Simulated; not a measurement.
MgS:
Space group Fm-3m (No. 225); a = 5.181 Å, b = 5.181 Å, c = 5.181 Å, α = 90.00°, β = 90.00°, γ = 90.00°

```tsv
atom	site	symmetry	x	y	z
Mg	4a	m-3m	0.0000	0.0000	0.0000
S	4b	m-3m	0.5000	0.5000	0.5000
```
(The calculation used a cell of 2 atoms; values per cell refer to that cell.)

Relaxed with PBEsol.

### Question
Decompose the optical modes at the zone centre into irreducible representations, and say which are infrared and Raman allowed.

### Answer
Point group m-3m: Γ_opt = T1u. Infrared: T1u. Raman: none.

### Question
Assign frequencies (DFPT, plane-wave PAW PBEsol; without the LO–TO term).

### Answer
T1u 243 cm⁻¹.

The PBEsol relaxation kept the symmetry of its start; phonons on a q-mesh show no instability.

Potentials: the earlier of the program's two PAW sets. The files were generated under PBE; for other functionals the program regenerates the frozen cores, and for LDA and PBEsol the local potential too.
